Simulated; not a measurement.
# ThTeO: reading a single point

```
Te Th O
1.0
     4.11481    0.00000    0.00000
     0.00000    4.11481    0.00000
     0.00000    0.00000    7.53385
Te Th O
2 2 2
Cartesian
  1.0287 1.0287 4.7825
  3.0861 3.0861 2.7514
  1.0287 1.0287 1.2869
  3.0861 3.0861 6.2470
  3.0861 1.0287 0.0000
  1.0287 3.0861 0.0000
```

Level: r2SCAN, no spin polarisation; 500 eV; 6×6×4 Γ-centred mesh; fermi-dirac occupations (width 0.0128 eV); the program, fixed geometry.

**Charges.** Bader charges in e: Th +2.42, Te -1.03, O -1.38. In the mean Th gives up most and O takes most.
**Contacts.** Th–O at 2.43 Å: least valence density 0.46 e/Å³ and ELF 0.24 there. Te–Th at 3.26 Å: least valence density 0.24 e/Å³ and ELF 0.32 there. Te–O at 3.44 Å: least valence density 0.10 e/Å³ and ELF 0.09 there, a closed-shell (ionic or weak) contact. Both are smooth PAW fields, read partly inside the augmentation spheres.
**Band edges.** Within 0.7 eV of the edges, the states project mainly on Te p (68 %) below the gap and on Th f (46 %) and Th d (42 %) above it.
**Electronic structure.** The gap is 0.48 eV, direct at the points sampled. A semilocal functional usually gives too small a gap.
**Forces.** The largest is on Th3 (and as large on other atoms): 0.15 eV/Å, components (0.00, 0.00, -0.15). It makes 58° with the line to a nearest neighbour, O5 at 2.43 Å.

Origin: a database entry at a rescaled volume. Caveats: no spin-orbit coupling, which can shift this gap by tenths of an eV.

Cost: the run behind this (6 atoms in its input) took 2.6 min of wall time on one thread (processor not recorded). The program was a development build.
